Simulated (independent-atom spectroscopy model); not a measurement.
## PrCuO₂: X-ray fluorescence

Material: PrCuO₂, density 5.66 g/cm³ (from a cell in the Crystallography Open Database). Calculated with the Sherman equation for a thick sample under monochromatic light: primary fluorescence only, ideal detector. Only a fixed set of main lines is modelled (Kα, Kβ; from Sc Lℓ, Lη, Lα, Lβ1-4,6,15, Lγ1-3; from Gd Mα and Mβ, which are rough), and Siegbahn partners within 80 eV are merged at their weighted mean. Lines under 1 keV or 0.3 % are left out.

Input settings:

```yaml
task: "xrf"
elements: ["Pr", "Cu", "O"]
counts: [1, 1, 2]
density: 5.66   # g/cm^3
photon_energy: 15.0   # keV
incidence_angle: 30   # deg
take_off_angle: 60   # deg
```

Conditions: 15 keV photons, incidence 30°, take-off 60° from the surface.

```
energy (keV)  assignment  relative intensity  depth (μm)
       4.453       Pr Lℓ                0.91         3.6
       4.929       Pr Lη                0.44         4.3
       5.031    Pr Lα1,2                28.8         4.5
       5.489      Pr Lβ1                19.4         5.2
       5.497      Pr Lβ4                 3.5         5.2
       5.593      Pr Lβ3                 5.5         5.3
       5.660      Pr Lβ6                0.32         5.4
       5.851   Pr Lβ2,15                 6.0         5.7
       6.327      Pr Lγ1                 2.3         3.7
       6.610    Pr Lγ2,3                 1.3         3.3
       8.041    Cu Kα1,2               100.0         4.2
       8.905    Cu Kβ1,3                16.0         5.0
```

The depth is the 1/e sampling depth of each line in this geometry.

No peak is listed for O: its lines are not excited, lie outside the range or fall under the cut.
